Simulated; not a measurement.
A run. Input:

Input:
```yaml
crystal:
  lattice:
    - [3.4966471434, 0.0, 0.0]
    - [-1.7483235717, 3.0281852542, 0.0]
    - [0.0, 0.0, 13.7016524552]
  atoms:
    - { symbol: Te, position: [0.3333333333, 0.6666666667, 0.6173809518] }
    - { symbol: Te, position: [0.6666666667, 0.3333333333, 0.3826190482] }
    - { symbol: Te, position: [0.6666666667, 0.3333333333, 0.1173809518] }
    - { symbol: Te, position: [0.3333333333, 0.6666666667, 0.8826190482] }
    - { symbol: Mo, position: [0.3333333333, 0.6666666667, 0.25] }
    - { symbol: Mo, position: [0.6666666667, 0.3333333333, 0.75] }
kpoints:
  mp_grid: { grid: [9, 9, 2] }
  band_path:
    path:
      - [[0.0, 0.0, 0.0], [0.5, 0.0, 0.0], [0.3333333333, 0.3333333333, 0.0], [0.0, 0.0, 0.0], [0.0, 0.0, 0.5], [0.5, 0.0, 0.5], [0.3333333333, 0.3333333333, 0.5], [0.0, 0.0, 0.5]]  # Γ-M-K-Γ-A-L-H-A
      - [[0.5, 0.0, 0.5], [0.5, 0.0, 0.0]]  # L-M
      - [[0.3333333333, 0.3333333333, 0.5], [0.3333333333, 0.3333333333, 0.0]]  # H-K
      - [VBM, CBM]
    npoints: 12
basis: { xc_grid: 2 }
hamiltonian:
  xc: pbe
  dispersion: d3bj
  pseudopotentials: { paw: { folder: ./paw }, kind: paw }
scf:
  n_extra_bands: 12
  convergence: { dr2_threshold: 0.0000000001 }
  occupations: { method: fixed }
checkpoint: { write: static.run }
output:
  forces: true
  stress: true
  eigenvalues: true
  cutoff_correction: 700 eV
  dos:
    e_range: [-15.0, 12.0]
    de: 0.05
    nscf_kmesh: { grid: [14, 14, 3] }
    projected: { site_lists: { cell: [Mo, Te] } }
```

Output (shortened):

```
Pseudopotential: Te, paw, valence charge 16
Pseudopotential: Mo, paw, valence charge 14
Functional definition: PBE
Crystal: 6 atoms, lattice volume = 145.080 Å³
Basis set: ecut = 420 eV, 2835 PW (Γ), exchange–correlation on 48×48×192 points (8 copies of the dense FFT grid, shifted against one another)
Bands: 58, of which v1, the nominal top of the filled ones, is band 46 counted from 1 (45 counted from 0)
Symmetry: 24 space group operations
Space group: P63/mmc (ITA 194), of the structure as read, at distance tolerance 5.3e-5 Å
k-points: 24 of 162
SCF iter   1: F=—  HF=-37838.507036 eV  |F-HF|=—  |Δ(HF+E_count)|=         —  Δρ=5.51e-2  dr2=6.26e0  ethr=3.10e-3  ⟨swp⟩=4.9  Hψ=4521  notcnv=0  defer=209
preconditioner: auto → Resta (q_TF=auto, 2.529 Å⁻¹)
SCF iter   2: F=—  HF=-37837.456255 eV  |F-HF|=—  |Δ(HF+E_count)|=    1.05e0  Δρ=2.17e-2  dr2=2.64e0  ethr=3.10e-3  ⟨swp⟩=3.0  Hψ=2414  notcnv=0  defer=224
SCF iter   3: F=—  HF=-37837.181407 eV  |F-HF|=—  |Δ(HF+E_count)|=   2.75e-1  Δρ=1.44e-2  dr2=4.01e-1  ethr=2.87e-3  ⟨swp⟩=2.0  Hψ=1492  notcnv=0  defer=206
SCF iter   4: F=—  HF=-37837.090056 eV  |F-HF|=—  |Δ(HF+E_count)|=   9.14e-2  Δρ=2.25e-3  dr2=8.83e-3  ethr=4.36e-4  ⟨swp⟩=2.1  Hψ=1848  notcnv=0  defer=224
SCF iter   5: F=—  HF=-37837.090893 eV  |F-HF|=—  |Δ(HF+E_count)|=   8.37e-4  Δρ=6.85e-4  dr2=1.07e-3  ethr=9.60e-6  ⟨swp⟩=2.2  Hψ=1949  notcnv=0  defer=237
SCF iter   6: F=—  HF=-37837.091091 eV  |F-HF|=—  |Δ(HF+E_count)|=   1.98e-4  Δρ=2.18e-4  dr2=1.12e-4  ethr=1.17e-6  ⟨swp⟩=2.0  Hψ=1804  notcnv=0  defer=237
SCF iter   7: F=—  HF=-37837.091136 eV  |F-HF|=—  |Δ(HF+E_count)|=   4.46e-5  Δρ=5.08e-5  dr2=4.08e-6  ethr=1.21e-7  ⟨swp⟩=2.0  Hψ=1632  notcnv=0  defer=166
SCF iter   8: F=—  HF=-37837.091146 eV  |F-HF|=—  |Δ(HF+E_count)|=   1.00e-5  Δρ=1.51e-5  dr2=4.18e-7  ethr=4.43e-9  ⟨swp⟩=3.0  Hψ=2387  notcnv=0  defer=110
SCF iter  11: F=-37837.091146 eV  HF=-37837.091146 eV  |F-HF|=2.91e-11  |Δ(HF+E_count)|=  2.55e-10  Δρ=2.09e-7  dr2=6.17e-11  ethr=1.00e-12  ⟨swp⟩=12.6  Hψ=8390  notcnv=0
SCF 1 converged in 11 iterations: F = -37837.091146 eV  dr2 = 6.17e-11
NSCF: frozen V_eff on 28 k-points
NSCF: frozen V_eff on 28 k-points
NSCF: frozen V_eff on 28 k-points
NSCF: frozen V_eff on 28 k-points
NSCF: frozen V_eff on 3 k-points
NSCF: frozen V_eff on 14 k-points
NSCF: frozen V_eff on 16 k-points
NSCF: frozen V_eff on 3 k-points
NSCF: frozen V_eff on 10 k-points
NSCF: frozen V_eff on 5 k-points
NSCF: frozen V_eff on 13 k-points
NSCF: frozen V_eff on 7 k-points
NSCF: frozen V_eff on 5 k-points
NSCF: frozen V_eff on 13 k-points
NSCF: frozen V_eff on 5 k-points
NSCF: frozen V_eff on 2 k-points
NSCF: frozen V_eff on 124 k-points
NSCF: frozen V_eff on 48 k-points
SCF converged after 11 iterations
Free energy (F): -37837.091146 eV
Harris-Foulkes:  -37837.091146 eV  (|F-HF|=2.91e-11)
Internal energy: -37837.091146 eV  (E = F + TS)
E sigma→0 (E₀):  -37837.091146 eV
Estimated correction to a cutoff of 700 eV: -0.007416 eV
Fermi energy:    13.071570 eV
--- Per-component energies (eV) ---
  E_band       = -1095.087600
  E_kinetic    = 1537.949886
  E_local      = -8386.784962  (includes V_loc(G=0)·N_el)
  E_nonlocal   = 565.146143
  E_hartree    = 3973.017828
  E_xc         = -843.418274
  E_vxc        = -848.910194  (∫ρ·V_xc dr)
  E_paw        = -25112.194867  (= ΣΔE_a)
  E_vpaw       = -1908.524770  (= ΣTr[D̂ρ^β])
  E_aug_tail   = 0.000470  (compensation charges beyond the density's cutoff)
  E_ewald      = -9567.483231
  E_disp       = -3.324140  (pairwise vdW)
  E_smearing   =  0.000000  (= −TS)
  E_closure    = 0.000000  (closes the sum)
  Σ components = -37837.091146   (vs F -37837.091146, Δ=0.00e0)
  [band-id]    e_kinetic+e_local+e_nonlocal+2·e_hartree+e_vxc+e_vpaw+e_augmentation_tail = -1095.087772   (vs E_band -1095.087600, Δ=-1.72e-4)
--- Forces (eV/Å), atoms counted from 1 ---
  atom   1  Te     0.00000000     0.00000000     0.00033906
  atom   2  Te     0.00000000     0.00000000    -0.00033906
  atom   3  Te     0.00000000     0.00000000     0.00033906
  atom   4  Te     0.00000000     0.00000000    -0.00033906
  atom   5  Mo     0.00000000     0.00000000     0.00000000
  atom   6  Mo     0.00000000     0.00000000     0.00000000
  max |Σ_I F_I| component: 9.25e-18 eV/Å
--- Stress (GPa, compression-positive) ---
        0.000895       0.000000       0.000000
        0.000000       0.000895       0.000000
        0.000000       0.000000      -0.002384
  P = ⅓ Tr σ = -0.0002 GPa (-0.002 kbar)
--- Band table (eV; the first three rows and the last of 24) ---
  k-point 0: bands = ["-47.7771", "-47.7771", "-23.7010", "-23.7010", "-23.7004", "-23.7004", "-23.6902", "-23.6902", "-23.6897", "-23.6897", "-23.6379", "-23.6379", "-23.6351", "-23.6351", "-23.6275", "-23.6275", "-23.6250", "-23.6250", "-23.6184", …
  k-point 1: bands = ["-47.7771", "-47.7771", "-23.7007", "-23.7007", "-23.7007", "-23.7007", "-23.6899", "-23.6899", "-23.6899", "-23.6899", "-23.6366", "-23.6366", "-23.6366", "-23.6366", "-23.6261", "-23.6261", "-23.6261", "-23.6261", "-23.6175", …
  k-point 2: bands = ["-47.7759", "-47.7759", "-23.6999", "-23.6993", "-23.6981", "-23.6975", "-23.6921", "-23.6916", "-23.6875", "-23.6871", "-23.6389", "-23.6384", "-23.6361", "-23.6360", "-23.6309", "-23.6285", "-23.6279", "-23.6252", "-23.6169", …
  k-point 23: bands = ["-47.7658", "-47.7658", "-23.7054", "-23.7054", "-23.6827", "-23.6827", "-23.6772", "-23.6772", "-23.6766", "-23.6766", "-23.6561", "-23.6561", "-23.6449", "-23.6449", "-23.6324", "-23.6324", "-23.6322", "-23.6322", "-23.6094", …
```

Cost: very roughly 60 core-seconds on shared cores.

Space group P6_3/mmc. The cell was relaxed with PBE+D3(BJ) under the symmetry of its start. No spin polarisation was allowed. Scalar-relativistic: spin–orbit coupling is off unless named, which matters more the heavier the elements.

Potentials: the earlier of the program's two PAW sets.

The program is a plane-wave DFT code.
